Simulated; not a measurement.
Here is the system:

Y5Ge3 (space group P6_3/mcm)

```
CELL_PARAMETERS angstrom
      8.42097     0.00000     0.00000
     -4.21048     7.29277     0.00000
      0.00000     0.00000     6.33560
ATOMIC_POSITIONS crystal
  Y  0.00000 0.75737 0.75000
  Y  0.00000 0.24263 0.25000
  Y  0.24263 0.00000 0.25000
  Y  0.75737 0.00000 0.75000
  Y  0.24263 0.24263 0.75000
  Y  0.75737 0.75737 0.25000
  Y  0.33333 0.66667 0.50000
  Y  0.66667 0.33333 0.50000
  Y  0.66667 0.33333 0.00000
  Y  0.33333 0.66667 0.00000
  Ge 0.39422 0.00000 0.75000
  Ge 0.60578 0.00000 0.25000
  Ge 0.39422 0.39422 0.25000
  Ge 0.60578 0.60578 0.75000
  Ge 0.00000 0.39422 0.75000
  Ge 0.00000 0.60578 0.25000
```

Equation-of-state scan: isotropic scaling of the cell above, V₀ being its volume. The atoms relax within the cell's symmetry.

Level of theory: PBEsol (plane waves to 420 eV, PAW, scalar-relativistic). k mesh 5×5×6 (Γ-centred), Fermi-Dirac smearing 0.05 eV. Energies are smeared free energies. Compression counts positive. With the shape held, the modulus is that of even scaling; a crystal free to change shape is softer. This structure of Y5Ge3 comes from the Materials Project and wasn't matched to a measured cell, so whether it has been observed is unchecked. Y5Ge3 is run without spin polarisation. Y5Ge3 was relaxed with its symmetry unable to fall. ΔE is measured from the relaxed starting cell.

The scan covers V/V₀ from 0.900 to 1.100 in 11 points.

### Question
What is the fitted pressure derivative B₀′?

### Answer
4.0.

### Question
What bulk modulus at fixed cell shape B₀ follows from a third-order Birch-Murnaghan fit?

### Answer
76.9 GPa.

(A scan under strain: stresses follow from slopes of the energy per volume, elastic moduli from its curvatures.)
